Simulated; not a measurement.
A plane-wave DFT run (scalar-relativistic PAW potentials unless the input names others): input and command.

```yaml
crystal:
  lattice:
    - [4.4137626021, 0.0, 0.0]
    - [0.0, 4.4137626021, 0.0]
    - [0.0, 0.0, 6.9664744879]
  atoms:
    - { symbol: "Y", position: [0.5, 0.0, 0.2972727999] }
    - { symbol: "Y", position: [0.0, 0.5, 0.7027272001] }
    - { symbol: Sn, position: [0.5, 0.0, 0.7680334644] }
    - { symbol: Sn, position: [0.0, 0.5, 0.2319665356] }
    - { symbol: Rh, position: [0.0, 0.0, 0.0] }
    - { symbol: Rh, position: [0.5, 0.5, 0.0] }
basis:
  ecutwfc: 420
kpoints:
  mp_grid: { grid: [5, 5, 4] }
hamiltonian:
  xc: pbe
scf:
  occupations: { method: gaussian, width: 0.1 }
output:
  forces: true
  eigenvalues: true
  stress: true
relax:
  adjacent_minimum: "off"
  f_tol: 0.01
  max_steps: 80
  cell: { stress_tol: 0.05 }
```

```bash
dft run input.yaml --threads 1 --pin off --max-ram 2560MiB --backend cpu --events-out ev --progress --plain --runs-dir out
```

Abridged log:
```
Basis set: ecut = 420 eV, 2663 PW (Γ), exchange–correlation on 60×60×96 points (8 copies of the dense FFT grid, shifted against one another)
Bands: 51, of which v1, the nominal top of the filled ones, is band 42 counted from 1 (41 counted from 0)
Symmetry: 16 space group operations
k-points: 18 of 100
SCF iter   1: F=—  HF=-32556.347120 eV  |F-HF|=—  |Δ(HF+E_count)|=         —  Δρ=4.38e-3  dr2=1.86e-2  ethr=1.77e-3  ⟨swp⟩=6.2  Hψ=3334  notcnv=0
SCF iter   2: F=—  HF=-32556.346090 eV  |F-HF|=—  |Δ(HF+E_count)|=   1.03e-3  Δρ=2.29e-3  dr2=8.31e-3  ethr=2.21e-5  ⟨swp⟩=2.1  Hψ=1311  notcnv=0
SCF iter   3: F=—  HF=-32556.344929 eV  |F-HF|=—  |Δ(HF+E_count)|=   1.16e-3  Δρ=6.12e-4  dr2=1.66e-3  ethr=9.90e-6  ⟨swp⟩=1.9  Hψ=988  notcnv=0
SCF iter   4: F=—  HF=-32556.344778 eV  |F-HF|=—  |Δ(HF+E_count)|=   1.52e-4  Δρ=2.11e-4  dr2=1.22e-4  ethr=1.97e-6  ⟨swp⟩=2.1  Hψ=1040  notcnv=0
SCF iter   5: F=—  HF=-32556.344748 eV  |F-HF|=—  |Δ(HF+E_count)|=   2.92e-5  Δρ=9.13e-5  dr2=2.12e-5  ethr=1.45e-7  ⟨swp⟩=2.0  Hψ=1345  notcnv=0
SCF iter   6: F=—  HF=-32556.344725 eV  |F-HF|=—  |Δ(HF+E_count)|=   2.30e-5  Δρ=2.59e-5  dr2=1.57e-6  ethr=2.53e-8  ⟨swp⟩=2.0  Hψ=1118  notcnv=0
SCF iter   7: F=—  HF=-32556.344725 eV  |F-HF|=—  |Δ(HF+E_count)|=   1.07e-7  Δρ=7.52e-6  dr2=1.01e-7  ethr=1.87e-9  ⟨swp⟩=2.0  Hψ=1052  notcnv=0
SCF iter   8: F=-32556.344725 eV  HF=-32556.344725 eV  |F-HF|=1.52e-9  |Δ(HF+E_count)|=   4.79e-9  Δρ=2.38e-6  dr2=5.78e-9  ethr=1.19e-10  ⟨swp⟩=8.8  Hψ=3451  notcnv=0
SCF 1 converged in 8 iterations: F = -32556.344725 eV  dr2 = 5.78e-9
relax step   1: F+E_penalty+E_count = -32556.34472522 eV  Δ(F+E_penalty+E_count) = +0.000e0 eV  max|allowed force component| = 8.833e-2 eV/Å  Δτ_max = 0.0000 Å  P = +0.037 GPa  Ω = 135.716 Å³  (8 SCF iters, dr2 threshold 1.00e-7 eV, accepted)
Crystal: 6 atoms, lattice volume = 135.485 Å³
Initial density: handed on by an earlier stage of this run
Initial wavefunctions: those handed on with the density
   ...
SCF iter   2: F=—  HF=-32556.346291 eV  |F-HF|=—  |Δ(HF+E_count)|=   2.52e-5  Δρ=1.06e-6  dr2=1.01e-9  ethr=2.57e-12  ⟨swp⟩=4.0  Hψ=2685  notcnv=0
SCF iter   3: F=—  HF=-32556.346291 eV  |F-HF|=—  |Δ(HF+E_count)|=  1.60e-10  Δρ=4.59e-7  dr2=4.07e-10  ethr=1.20e-12  ⟨swp⟩=1.0  Hψ=918  notcnv=0
SCF iter   4: F=—  HF=-32556.346291 eV  |F-HF|=—  |Δ(HF+E_count)|=  1.46e-11  Δρ=1.54e-7  dr2=7.03e-11  ethr=1.00e-12  ⟨swp⟩=1.0  Hψ=918  notcnv=0
SCF iter   5: F=-32556.346291 eV  HF=-32556.346291 eV  |F-HF|=1.09e-11  |Δ(HF+E_count)|=  7.28e-12  Δρ=1.00e-7  dr2=1.46e-11  ethr=1.00e-12  ⟨swp⟩=1.0  Hψ=918  notcnv=0
SCF iter   6: F=-32556.346291 eV  HF=-32556.346291 eV  |F-HF|=3.64e-12  |Δ(HF+E_count)|=  1.09e-11  Δρ=5.00e-8  dr2=3.07e-12  ethr=1.00e-12  ⟨swp⟩=1.0  Hψ=918  notcnv=0
SCF iter   7: F=-32556.346291 eV  HF=-32556.346291 eV  |F-HF|=7.28e-12  |Δ(HF+E_count)|=  3.64e-12  Δρ=1.20e-8  dr2=1.08e-13  ethr=1.00e-12  ⟨swp⟩=1.0  Hψ=918  notcnv=0
SCF iter   8: F=-32556.346291 eV  HF=-32556.346291 eV  |F-HF|=3.64e-12  |Δ(HF+E_count)|=  1.46e-11  Δρ=2.30e-9  dr2=3.57e-15  ethr=1.00e-12  ⟨swp⟩=1.0  Hψ=918  notcnv=0
SCF iter   9: F=-32556.346291 eV  HF=-32556.346291 eV  |F-HF|=3.64e-12  |Δ(HF+E_count)|=    0.00e0  Δρ=1.05e-9  dr2=5.34e-16  ethr=1.00e-12  ⟨swp⟩=1.9  Hψ=2096  notcnv=0
SCF 5 converged in 9 iterations: F = -32556.346291 eV  dr2 = 5.34e-16
SCF converged after 9 iterations
Free energy (F): -32556.346291 eV
Harris-Foulkes:  -32556.346291 eV  (|F-HF|=3.64e-12)
Internal energy: -32556.323460 eV  (E = F + TS)
E sigma→0 (E₀):  -32556.334876 eV
Entropy (-TS):   -0.022831 eV (-3.805 meV/atom)
Fermi energy:    13.486099 eV
--- Forces (eV/Å), atoms counted from 1 ---
  atom   1  Y      0.00000000     0.00000000    -0.00077923
  atom   2  Y      0.00000000     0.00000000     0.00077923
  atom   3  Sn     0.00000000     0.00000000    -0.00003467
  atom   4  Sn     0.00000000     0.00000000     0.00003467
  atom   5  Rh     0.00000000     0.00000000     0.00000000
  atom   6  Rh     0.00000000     0.00000000     0.00000000
--- Stress (GPa, compression-positive) ---
       -0.013091       0.000000       0.000000
        0.000000      -0.013091       0.000000
        0.000000       0.000000      -0.013797
  P = ⅓ Tr σ = -0.0133 GPa (-0.133 kbar)
--- Relaxed structure (4 steps of the walk, 4 accepted, 1 SCFs on fresh bases) ---
  F+E_penalty+E_count = -32556.34629141 eV   max|allowed force component| = 7.792e-4 eV/Å   (the final SCF, on the basis selected at the relaxed cell)
  cell:  # Å, volume = 135.7267 Å³
    - [4.41214965, 0.0, 0.0]
    - [0.0, 4.41214965, 0.0]
    - [0.0, 0.0, 6.97212156]
  atoms:
    - { symbol: Y, position: [0.5, 0.0, 0.29554376] }
    - { symbol: Y, position: [0.0, 0.5, 0.70445623] }
    - { symbol: Sn, position: [0.5, 0.0, 0.76610628] }
    - { symbol: Sn, position: [0.0, 0.5, 0.23389371] }
    - { symbol: Rh, position: [0.0, 0.0, 0.0] }
    - { symbol: Rh, position: [0.5, 0.5, 0.0] }
```

Apart from outputs and empty bands, the input differs from a reference run on usual settings in kpoints.mp_grid.grid: [8, 8, 6] → [5, 5, 4]. The reference, at the same start, ended its own course with a relaxed volume of 22.58 Å³/atom, pressure -0.03 GPa, largest force 0.005 eV/Å, no gap on the mesh. This run converged in 35 SCF iterations over all its steps (reference: 37) with an energy at zero smearing 1.97 meV/atom above the reference's, a relaxed volume of 22.62 Å³/atom, pressure -0.01 GPa, largest force 0.001 eV/Å, no gap on the mesh. Its k mesh is looser than usual, and the result moved.

Time: 44 s on 1 thread of Arm Neoverse V1 (shared host), peak memory 0.45 GiB.